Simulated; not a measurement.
Relaxed Ti$_{3}$GeC$_{2}$ (space group P6_3/mmc):

```yaml
crystal:
  lattice:
    - [3.04180, 0.00000, 0.00000]
    - [-1.52090, 2.63427, 0.00000]
    - [0.00000, 0.00000, 17.53369]
  atoms:
    - { symbol: Ti, position: [0.66667, 0.33333, 0.86698] }
    - { symbol: Ti, position: [0.33333, 0.66667, 0.13302] }
    - { symbol: Ti, position: [0.33333, 0.66667, 0.36698] }
    - { symbol: Ti, position: [0.66667, 0.33333, 0.63302] }
    - { symbol: Ti, position: [0.00000, 0.00000, 0.00000] }
    - { symbol: Ti, position: [0.00000, 0.00000, 0.50000] }
    - { symbol: Ge, position: [0.00000, 0.00000, 0.75000] }
    - { symbol: Ge, position: [0.00000, 0.00000, 0.25000] }
    - { symbol: C, position: [0.66667, 0.33333, 0.42826] }
    - { symbol: C, position: [0.33333, 0.66667, 0.57174] }
    - { symbol: C, position: [0.33333, 0.66667, 0.92826] }
    - { symbol: C, position: [0.66667, 0.33333, 0.07174] }
```

The atoms are displaced by Q × the pattern below (from a DFPT mode at Γ, largest move 1; Q in Å), at fixed cell.

```
atom      x      y       z
----  -----  -----  ------
Ti1   0.000  0.000  -0.200
Ti2   0.000  0.000  -0.200
Ti3   0.000  0.000   0.200
Ti4   0.000  0.000   0.200
Ti5   0.000  0.000  -0.106
Ti6   0.000  0.000   0.106
C9    0.000  0.000  -1.000
C10   0.000  0.000  -1.000
C11   0.000  0.000   1.000
C12   0.000  0.000   1.000
```

Atoms not listed stay in place.

Computed with LDA (plane waves to 420 eV, PAW, scalar-relativistic). k mesh 14×14×3 (Γ-centred), Fermi-Dirac smearing 0.05 eV. E stands for the smeared free energy. With partly filled bands, energies and forces of such displacements shift with the k mesh and the smearing. This structure of Ti3GeC2 comes from the Materials Project and wasn't matched to a measured cell, so whether it has been observed is unchecked. Ti3GeC2 is run without spin polarisation. Ti3GeC2 was relaxed with its symmetry unable to fall. The zero of ΔE is the undisplaced structure. The last digit holds for this mesh only.

| Q (Å) | ΔE (meV/cell) |
|---|---|
| -0.180 | 1162.7 |
| -0.150 | withheld |
| -0.120 | 519.4 |
| -0.090 | 292.6 |
| -0.060 | 130.2 |
| -0.030 | 32.6 |
| 0.000 | 0.0 |
| 0.030 | 32.6 |
| 0.060 | 130.2 |
| 0.090 | 292.6 |
| 0.120 | 519.4 |
| 0.150 | withheld |
| 0.180 | 1162.7 |

Question: Fit an even polynomial form (powers 2, 4) to the given rows and predict ΔE at Q = 0.150.

Answer: Least squares on the 11 given rows: ΔE = (36210)·Q² + (-10020)·Q⁴, in meV/cell with Q in Å; root-mean-square residual 0.03 meV/cell. At 0.150 the fit gives 809.7 meV/cell; the calculation gives 809.9 meV/cell, so the interpolation is off by -0.2 (-0.0 %). The quadratic term alone would give 814.7 meV/cell.

(A displaced cell: forces are minus the slopes of the energy, force constants its curvatures, and phonons follow from these.)
